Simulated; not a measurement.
LaOF in space group P4/nmm (No. 129; La on 2c, O on 2b, F on 2a) under volume change, LDA (plane waves, PAW), shape and atoms relaxed at each volume.

```tsv
V (Å³/atom)	E − E(relaxed) (meV/atom)	P (GPa)	gap on the k-mesh (eV)
13.868	58.5	14.92	4.68
14.325	24.5	9.09	4.65
14.782	5.8	4.16	4.61
15.240	0.0	0.00	4.58
15.697	5.2	-3.52	4.54
16.154	19.6	-6.50	4.50
16.611	41.8	-9.01	4.45
```

**Question.** What does a third-order Birch–Murnaghan fit give for V₀, B₀ and B′?

**Answer.** V₀ = 15.24 Å³/atom, B₀ = 127 GPa, B′ = 4.6.

**Question.** How does the gap respond to pressure near equilibrium?

**Answer.** dE_g/d ln V ≈ -1.3 eV, so dE_g/dP = −(dE_g/d ln V)/B₀ ≈ 9.9 meV/GPa (for the gap sampled on this mesh).

The workflow started from a Materials Project entry (that database holds measured and hypothetical structures alike); the Crystallography Open Database copy checked does not list it. COD files the formula under space group No. 166, so this cell is another polymorph or a model. Its standing as an ambient phase is unchecked. The cell was relaxed with LDA under the symmetry of its start; phonons on a q-mesh show no instability. Scalar-relativistic: spin–orbit coupling is off unless named, which matters more the heavier the elements.

Potentials: the later of the program's two PAW sets.
